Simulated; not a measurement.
Task: SiS$_{2}$ in space group Ibam (No. 72; S on 8j, Si on 4a) is relaxed with plane-wave PAW r²SCAN+D4. What lattice parameters of the conventional cell result?

Result: a = 5.542 Å, b = 9.648 Å, c = 5.523 Å.

Task: Give the free coordinates with the occupied sites.

Result: In one choice of origin and axes:

```
atom  site  symmetry       x       y       z
----  ----  --------  ------  ------  ------
S       8j       ..m  0.2098  0.1174  0.0000
Si      4a       222  0.0000  0.0000  0.2500
```

Task: Is it a metal or does it have a gap at this level?

Result: A gap of 3.16 eV, indirect.

The cell was relaxed with r²SCAN+D4 under the symmetry of its start.

Potentials: the later of the program's two PAW sets.
